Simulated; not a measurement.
One crystal and one scan (scan of one atom of the cell) at two levels, PBE (plane waves to 420 eV, PAW, scalar-relativistic) and r2SCAN (plane waves to 500 eV, PAW, scalar-relativistic), each from its own relaxed cell and on its own mesh. The cell shown is that of PBE.

ZrSi2 (C49 type, space group Cmcm)

```yaml
crystal:
  lattice:
    - [1.85222, -7.39608, 0.00000]
    - [1.85222, 7.39608, 0.00000]
    - [0.00000, 0.00000, 3.67894]
  atoms:
    - { symbol: Si, position: [0.94684, 0.05316, 0.75000] }
    - { symbol: Si, position: [0.05316, 0.94684, 0.25000] }
    - { symbol: Si, position: [0.24979, 0.75021, 0.75000] }
    - { symbol: Si, position: [0.75021, 0.24979, 0.25000] }
    - { symbol: Zr, position: [0.60537, 0.39463, 0.75000] }
    - { symbol: Zr, position: [0.39463, 0.60537, 0.25000] }
```

In each cell atom 4 (Si, nearest neighbour Si at 2.610 Å; its periodic images, 3.7 Å or more away, move with it) moves by s·(1.000, 0.000, 0.000) (along Cartesian x), the rest being held.

Energies are smeared free energies. Relaxed ZrSi2 has the space group of a phase filed in the COD or a table of measured cells, and wasn't matched to it further. ZrSi2 is run without spin polarisation. ZrSi2 was relaxed with its symmetry unable to fall. With partly filled bands, energies and forces of such displacements shift with the k mesh and the smearing. Both scans cover s from -0.520 to 0.520 Å.

ΔE (meV/cell), each from the undisplaced structure of its own level:

```json
[
 {"s (Å)": "-0.520", "PBE": "765", "r2SCAN": "782"},
 {"s (Å)": "-0.416", "PBE": "464", "r2SCAN": "withheld"},
 {"s (Å)": "-0.312", "PBE": "248", "r2SCAN": "254"},
 {"s (Å)": "-0.208", "PBE": "106", "r2SCAN": "109"},
 {"s (Å)": "-0.104", "PBE": "26", "r2SCAN": "27"},
 {"s (Å)": "0.000", "PBE": "0", "r2SCAN": "0"},
 {"s (Å)": "0.104", "PBE": "26", "r2SCAN": "27"},
 {"s (Å)": "0.208", "PBE": "106", "r2SCAN": "109"},
 {"s (Å)": "0.312", "PBE": "248", "r2SCAN": "254"},
 {"s (Å)": "0.416", "PBE": "464", "r2SCAN": "withheld"},
 {"s (Å)": "0.520", "PBE": "765", "r2SCAN": "782"}
]
```

Q: Estimate the r2SCAN value at 0.416 from the PBE value there and the ratio of the two levels in the two nearest given rows on that side of the minimum.

A: At 0.312 and 0.520 the ratio r2SCAN/PBE averages 1.023, which gives 1.023 × 464 = 475 meV/cell. The calculation gives 475 meV/cell, +2.4 % against PBE.

(For displaced atoms, the force is minus the slope of the energy, and its curvature is a force constant, which sets phonon frequencies.)
